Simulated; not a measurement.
Crystals of one structure type (CsCl type) and one family of elements, relaxed and computed with LDA in a plane-wave PAW code.

| crystal | V (Å³/atom) | K_Hill (GPa) |
|---|---|---|
| ScCu | 15.88 | 108 |
| ScAu | 18.32 | 127 |
| ScAg | 18.61 | 102 |
| YCu | 19.33 | 85.7 |
| YAu | 21.70 | ? |
| LaAg | 25.46 | 64.4 |

### Question
Fit a straight line to ln K against ln V and predict the withheld value.

### Answer
Least squares on the 5 shown rows: ln K = -1.27 × ln V + (8.312), with a scatter of 13.2 %. For YAu this gives 81.8. The run itself gave 105, a miss of 22.1 % of that. ScAu, the other gold compound, also lies well above the line: volume alone misses how stiff the gold compounds are.

Standing as an ambient phase not checked: ScCu, CsCl type; ScAu, CsCl type; ScAg, CsCl type; YCu, CsCl type; YAu, CsCl type; LaAg, CsCl type. All cells were relaxed under the symmetry of their starts (and spin orders); stability against distortions was not tested throughout. Rows with no word on spin ran without spin polarisation. Spin–orbit coupling is left out wherever it is not named.

Potentials: the later of the program's two PAW sets.
